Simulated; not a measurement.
This cell of ScPt3 (Cu3Au type) is off equilibrium:

```
ScPt3
1.0
    4.05849     0.00000     0.00000
    0.00000     4.05849     0.00000
    0.00000     0.00000     4.05849
Sc Pt
1 3
Direct
  0.00000   0.00000   0.00000
  0.50000   0.50000   0.00000
  0.00000   0.50000   0.50000
  0.50000   0.00000   0.50000
```

Method: PBE (plane waves to 420 eV, PAW, scalar-relativistic). k mesh 12×12×12 (Γ-centred), Fermi-Dirac smearing 0.05 eV. E stands for the smeared free energy. Compression counts positive. ScPt3 is run without spin polarisation. ScPt3 was relaxed with its symmetry unable to fall. Spin-orbit coupling is left out, though Pt is heavy.

Task: What is the stress tensor (GPa)?

Result: 
```
   -7.1      0.0      0.0
    0.0     -7.1      0.0
    0.0      0.0     -7.1
```
The pressure, a third of the trace, is -7.1 GPa.

Task: It is the relaxed cell scaled evenly to V/V₀ = 1.040, atoms relaxed where free. What is its energy relative to the relaxed cell?

Result: 15 meV/atom.

(Under strain, the slope of the energy per volume gives the stress and its curvature an elastic modulus.)
